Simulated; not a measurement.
AlPd (CsCl type, Pm-3m) under volume change, r²SCAN (plane waves, PAW), scaled uniformly.

```tsv
V (Å³/atom)	E − E(relaxed) (meV/atom)	P (GPa)
12.933	72.8	19.92
13.359	30.4	12.12
13.785	7.2	5.55
14.212	0.0	0.00
14.638	6.4	-4.69
15.064	24.3	-8.65
15.491	51.9	-11.98
```

**Question.** What does a third-order Birch–Murnaghan fit give for V₀, B₀ and B′?

**Answer.** V₀ = 14.21 Å³/atom, B₀ = 170 GPa, B′ = 4.6.

The start of the workflow was typed in or built on a structure type; the Crystallography Open Database copy checked does not list it. Its standing as an ambient phase is unchecked. Symmetry was held in the r²SCAN relaxation; whether a distortion lowers the energy is not shown. No spin polarisation was allowed.

Potentials: the earlier of the program's two PAW sets.
